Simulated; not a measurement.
Input:

Input:
```yaml
crystal:
  lattice:
    - [6.9051816999, 0.0, 0.0]
    - [0.0, 6.9051816999, 0.0]
    - [0.0, 0.0, 3.5102236694]
  atoms:
    - { symbol: Nb, position: [0.0, 0.0, 0.0] }
    - { symbol: Nb, position: [0.5, 0.5, 0.0] }
    - { symbol: Nb, position: [0.1755807254, 0.6755807254, 0.5] }
    - { symbol: Nb, position: [0.8244192746, 0.3244192746, 0.5] }
    - { symbol: Nb, position: [0.3244192746, 0.1755807254, 0.5] }
    - { symbol: Nb, position: [0.6755807254, 0.8244192746, 0.5] }
    - { symbol: Ga, position: [0.3745328447, 0.8745328447, 0.0] }
    - { symbol: Ga, position: [0.6254671553, 0.1254671553, 0.0] }
    - { symbol: Ga, position: [0.1254671553, 0.3745328447, 0.0] }
    - { symbol: Ga, position: [0.8745328447, 0.6254671553, 0.0] }
kpoints:
  mp_grid: { grid: [6, 6, 12] }
  band_path:
    path:
      - [[0.0, 0.0, 0.0], [0.0, 0.5, 0.0], [0.5, 0.5, 0.0], [0.0, 0.0, 0.0], [0.0, 0.0, 0.5], [0.0, 0.5, 0.5], [0.5, 0.5, 0.5], [0.0, 0.0, 0.5]]  # Γ-X-M-Γ-Z-R-A-Z
      - [[0.0, 0.5, 0.0], [0.0, 0.5, 0.5]]  # X-R
      - [[0.5, 0.5, 0.0], [0.5, 0.5, 0.5]]  # M-A
    npoints: 12
hamiltonian:
  xc: r2scan
  pseudopotentials: { kind: paw }
scf:
  n_extra_bands: 20
  convergence: { dr2_threshold: 0.0000000001 }
  occupations: { method: gaussian, width: 0.1 }
checkpoint: { write: metal.run }
output:
  forces: true
  stress: true
  eigenvalues: true
  cutoff_correction: 700 eV
  dos:
    e_range: [-15.0, 12.0]
    de: 0.05
    nscf_kmesh: { grid: [9, 9, 18] }
    projected: { site_lists: { cell: [Ga, Nb] } }
```

Output (shortened):

```
Pseudopotential: Nb, paw, valence charge 13
Pseudopotential: Ga, paw, valence charge 13
Functional definition: r2SCAN
Crystal: 10 atoms, lattice volume = 167.373 Å³
Basis set: ecut = 500 eV, 4213 PW (Γ), exchange–correlation on 216×216×108 points (64 copies of the dense FFT grid, shifted against one another)
Bands: 85, of which v1, the nominal top of the filled ones, is band 65 counted from 1 (64 counted from 0)
Symmetry: 16 space group operations
Space group: P4/mbm (ITA 127), of the structure as read, at distance tolerance 5.5e-5 Å
k-points: 70 of 432
SCF iter   1: F=—  HF=-42547.405343 eV  |F-HF|=—  |Δ(HF+E_count)|=         —  Δρ=1.21e-2  dr2=3.12e-1  dr2_τ=1.07e-1  ethr=1.77e-3  ⟨swp⟩=5.6  Hψ=21103  notcnv=0  defer=182
preconditioner: auto → Kerker (q_TF=auto, 2.616 Å⁻¹)
SCF iter   2: F=—  HF=-42547.360922 eV  |F-HF|=—  |Δ(HF+E_count)|=   4.44e-2  Δρ=4.92e-3  dr2=4.16e-2  dr2_τ=6.59e-3  ethr=2.40e-4  ⟨swp⟩=2.0  Hψ=10166  notcnv=0  defer=962
SCF iter   3: F=—  HF=-42547.354068 eV  |F-HF|=—  |Δ(HF+E_count)|=   6.85e-3  Δρ=2.70e-3  dr2=1.05e-2  dr2_τ=8.49e-4  ethr=3.20e-5  ⟨swp⟩=2.0  Hψ=7851  notcnv=0  defer=962
SCF iter   4: F=—  HF=-42547.353480 eV  |F-HF|=—  |Δ(HF+E_count)|=   5.88e-4  Δρ=6.85e-4  dr2=4.29e-4  dr2_τ=3.78e-5  ethr=8.08e-6  ⟨swp⟩=2.6  Hψ=9335  notcnv=0  defer=962
SCF iter   5: F=—  HF=-42547.353890 eV  |F-HF|=—  |Δ(HF+E_count)|=   4.10e-4  Δρ=1.65e-4  dr2=4.99e-5  dr2_τ=8.17e-6  ethr=3.30e-7  ⟨swp⟩=2.0  Hψ=8246  notcnv=0  defer=962
SCF iter   6: F=—  HF=-42547.353899 eV  |F-HF|=—  |Δ(HF+E_count)|=   9.65e-6  Δρ=1.15e-4  dr2=3.79e-5  dr2_τ=4.36e-6  ethr=3.84e-8  ⟨swp⟩=2.0  Hψ=7872  notcnv=0  defer=962
SCF iter   7: F=—  HF=-42547.353894 eV  |F-HF|=—  |Δ(HF+E_count)|=   4.78e-6  Δρ=2.52e-5  dr2=1.28e-6  dr2_τ=6.77e-8  ethr=2.91e-8  ⟨swp⟩=2.0  Hψ=7855  notcnv=0  defer=962
SCF iter   8: F=—  HF=-42547.353925 eV  |F-HF|=—  |Δ(HF+E_count)|=   3.00e-5  Δρ=6.55e-6  dr2=1.02e-7  dr2_τ=1.75e-9  ethr=9.88e-10  ⟨swp⟩=2.0  Hψ=7754  notcnv=0  defer=962
SCF iter  11: F=-42547.353925 eV  HF=-42547.353925 eV  |F-HF|=6.55e-11  |Δ(HF+E_count)|=  1.46e-11  Δρ=1.35e-7  dr2=4.05e-11  dr2_τ=3.05e-12  ethr=1.00e-12  ⟨swp⟩=9.6  Hψ=27154  notcnv=0
SCF 1 converged in 11 iterations: F = -42547.353925 eV  dr2 = 4.05e-11
NSCF: frozen V_eff on 111 k-points
NSCF: frozen V_eff on 150 k-points
SCF converged after 11 iterations
Free energy (F): -42547.353925 eV
Harris-Foulkes:  -42547.353925 eV  (|F-HF|=6.55e-11)
Internal energy: -42547.336193 eV  (E = F + TS)
E sigma→0 (E₀):  -42547.345059 eV
Entropy (-TS):   -0.017732 eV (-1.773 meV/atom)
Estimated correction to a cutoff of 700 eV: -0.023524 eV
Fermi energy:    15.952661 eV
--- Per-component energies (eV) ---
  E_band       = -469.002255
  E_kinetic    = 2819.862902
  E_local      = -10957.827526  (includes V_loc(G=0)·N_el)
  E_nonlocal   = 2405.484621
  E_hartree    = 4570.836441
  E_xc         = -1274.198331
  E_vxc        = -1667.186775  (∫ρ·V_xc dr)
  E_paw        = -26536.603837  (= ΣΔE_a)
  E_vpaw       = -2313.128164  (= ΣTr[D̂ρ^β])
  E_aug_tail   = -0.000148  (compensation charges beyond the density's cutoff)
  E_vtau       = 102.119626  (kinetic-family band-sum trace: ∫τ·v_τ [+ j·A + Jᵃ·Aᵃ] dr)
  E_ewald      = -13571.123451
  E_core_change = -3.766864  (= ΣΔE_core)
  E_smearing   = -0.017732  (= −TS)
  E_closure    = 0.000000  (closes the sum)
  Σ components = -42547.353925   (vs F -42547.353925, Δ=0.00e0)
  [band-id]    e_kinetic+e_local+e_nonlocal+2·e_hartree+e_vxc+e_vpaw+e_augmentation_tail+e_vtau = -469.002582   (vs E_band -469.002255, Δ=-3.27e-4)
--- Forces (eV/Å), atoms counted from 1 ---
  atom   1  Nb     0.00000000     0.00000000     0.00000000
  atom   2  Nb     0.00000000     0.00000000     0.00000000
  atom   3  Nb     0.00011352     0.00011352     0.00000000
  atom   4  Nb    -0.00011352    -0.00011352     0.00000000
  atom   5  Nb    -0.00011352     0.00011352     0.00000000
  atom   6  Nb     0.00011352    -0.00011352     0.00000000
  atom   7  Ga    -0.00019751    -0.00019751     0.00000000
  atom   8  Ga     0.00019751     0.00019751     0.00000000
  atom   9  Ga     0.00019751    -0.00019751     0.00000000
  atom  10  Ga    -0.00019751     0.00019751     0.00000000
  max |Σ_I F_I| component: 1.73e-17 eV/Å
--- Stress (GPa, compression-positive) ---
        0.005639       0.000000       0.000000
        0.000000       0.005639       0.000000
        0.000000       0.000000      -0.006243
  P = ⅓ Tr σ = 0.0017 GPa (0.017 kbar)
--- Band table (eV; the first three rows and the last of 70) ---
  k-point 0: bands = ["-40.6741", "-40.6319", "-40.6319", "-40.6317", "-40.5261", "-40.4971", "-16.2467", "-16.2467", "-16.1822", "-16.0586", "-16.0546", "-16.0421", "-16.0421", "-15.9578", "-15.9562", "-15.9562", "-15.9562", "-15.8634", "-15.8634", …
  k-point 1: bands = ["-40.6719", "-40.6312", "-40.6312", "-40.6310", "-40.5255", "-40.4981", "-16.2365", "-16.2365", "-16.1800", "-16.0717", "-16.0557", "-16.0557", "-16.0487", "-15.9838", "-15.9751", "-15.9751", "-15.9669", "-15.8540", "-15.8386", …
  k-point 2: bands = ["-40.6655", "-40.6294", "-40.6294", "-40.6292", "-40.5238", "-40.5011", "-16.2081", "-16.2081", "-16.1741", "-16.1022", "-16.1022", "-16.0926", "-16.0478", "-16.0427", "-15.9960", "-15.9868", "-15.9868", "-15.8510", "-15.7998", …
  k-point 69: bands = ["-40.6285", "-40.6285", "-40.6219", "-40.6219", "-40.5171", "-40.5171", "-16.3014", "-16.3014", "-16.1396", "-16.1396", "-16.1151", "-16.1151", "-16.0982", "-16.0982", "-15.9654", "-15.9654", "-15.9068", "-15.9068", "-15.8917", …
```

Cost: roughly 6 core-minutes on shared cores.

The workflow started from a Materials Project entry (that database holds measured and hypothetical structures alike); the Crystallography Open Database files this formula in space group No. 127, but the cells were not matched. Its standing as an ambient phase is unchecked. The cell was relaxed with r²SCAN under the symmetry of its start; whether a distortion lowers the energy is not shown. The run is not spin-polarised. Scalar-relativistic: spin–orbit coupling is off unless named, which matters more the heavier the elements.

Potentials: the later of the program's two PAW sets.

The program is a plane-wave DFT code.
